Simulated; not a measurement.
An input for a plane-wave PAW code:

```yaml
crystal:
  lattice:
    - [4.4721159913, 0.0, 0.0]
    - [0.0, 4.4721159913, 0.0]
    - [0.0, 0.0, 4.4721159913]
  atoms:
    - { symbol: Ra, position: [0.0, 0.0, 0.0] }
    - { symbol: Mn, position: [0.0, 0.5, 0.5], spin: 4.04 }
    - { symbol: Mn, position: [0.5, 0.5, 0.0], spin: 4.04 }
    - { symbol: Mn, position: [0.5, 0.0, 0.5], spin: 4.04 }
basis:
  ecutwfc: 600
  ecutrho_ratio: 5
kpoints:
  mp_grid: { grid: [8, 8, 8] }
hamiltonian:
  xc: pbe
scf:
  occupations: { method: gaussian, width: 0.05 }
output:
  forces: true
  stress: true
  eigenvalues: true
  populations: true
magnetization:
  spin_polarized: true
```

The structure was built from a prototype; whether the compound forms in it isn't claimed.

Predict the main results.

Pressure -2.3 GPa, gap on the mesh zero (metallic), site spin moments Mn 3.59 μB (PBE, scalar-relativistic).

The output:

```
Pseudopotentials: kind: paw
Pseudopotential: Ra, paw, valence charge 20, recommended cutoff 540 eV (normal), Ra.paw
Pseudopotential: Mn, paw, valence charge 15, recommended cutoff 420 eV (normal), Mn.paw
Crystal: 4 atoms, lattice volume = 89.442 Å³
Basis set: ecut = 600 eV, 2945 PW (Γ), exchange–correlation on 80×80×80 points (8 copies of the dense FFT grid, shifted against one another)
Bands: 47, of which v1, the nominal top of the filled ones, is band 33 counted from 1 (32 counted from 0)
Symmetry: 48 space group operations
Space group: Pm-3m (ITA 221), of the structure as read, at distance tolerance 4.5e-5 Å
Magnetic group: BNS 221.92 (UNI 1594), of the structure as read, at distance tolerance 4.5e-5 Å
k-points: 35 of 512
Initial density: superposition of atomic densities (chi_scale 0.1, normalization cell, long waves kept (reshape's long-wave potential 0.00 eV rms))
Starting moments: Σ|m| = 12.12 μB on 3 of 4 sites
Initial wavefunctions: pseudopotential atomic-orbital guess
Functional: x = pbe(κ = 0.804, μ = 0.21951), c = pbe(β = 0.06672)
```

SCF trace (energy estimate counted from the last row):
```tsv
iteration	ΔE (eV)	density residual (eV)	M (μB)
1	-0.119	3.82e0	10.771
2	0.943	5.87e-1	10.766
3	0.700	1.53e-1	10.766
4	0.096	1.02e-1	10.666
5	-2.7e-03	7.15e-3	10.537
6	2.8e-05	7.46e-4	10.525
7	-3.0e-06	2.49e-5	10.517
8	-1.0e-06	1.20e-5	10.517
9	0.000	1.29e-6	10.517
10	0.000	3.43e-8	10.517
11	0.000	3.14e-8	10.517
```

```
SCF 1 converged in 11 iterations: F = -27050.157327 eV  dr2 = 3.14e-8
SCF converged after 11 iterations
Magnetization: 10.5173 μB (37.7587 up, 27.2413 down)
Absolute magnetization: 11.1512 μB (∫|ρ↑−ρ↓|, with the PAW one-centre terms)
Per-site moments (μB) at R_I (Å): [(-0.04231, 1.30443), (3.58701, 1.30443), (3.58701, 1.30443), (3.58701, 1.30443)]
Free energy (F): -27050.157327 eV
E sigma→0 (E₀):  -27050.155118 eV
Entropy (-TS):   -0.004417 eV (-1.104 meV/atom)
Fermi energy:    12.858292 eV
--- Forces (eV/Å), atoms counted from 1 ---
  atom   1  Ra     0.00000000     0.00000000     0.00000000
  atom   2  Mn     0.00000000     0.00000000     0.00000000
  atom   3  Mn     0.00000000     0.00000000     0.00000000
  atom   4  Mn     0.00000000     0.00000000     0.00000000
--- Stress (GPa, compression-positive) ---
       -2.266276       0.000000       0.000000
        0.000000      -2.266276       0.000000
        0.000000       0.000000      -2.266276
  P = ⅓ Tr σ = -2.2663 GPa (-22.663 kbar)
--- Löwdin populations: 4 sites ---
  site symbol       q [e]    m [muB]
     0     Ra     18.8623    -0.0205
     1     Mn     14.9108     3.6740
     2     Mn     14.9108     3.6740
     3     Mn     14.9108     3.6740
```

Total energies depend on the potentials used, so only differences within one code and one set of settings carry meaning.

Spin–orbit coupling, which matters for such heavy elements, is left out. Site moments are of spin, integrated over atomic spheres. Only parallel moments were tried, so the real magnetic order may be another.

Timing: the PBE single point behind this (4 atoms in its input) took 59 s of wall time on 2 threads (processor not recorded). The program was a development build.
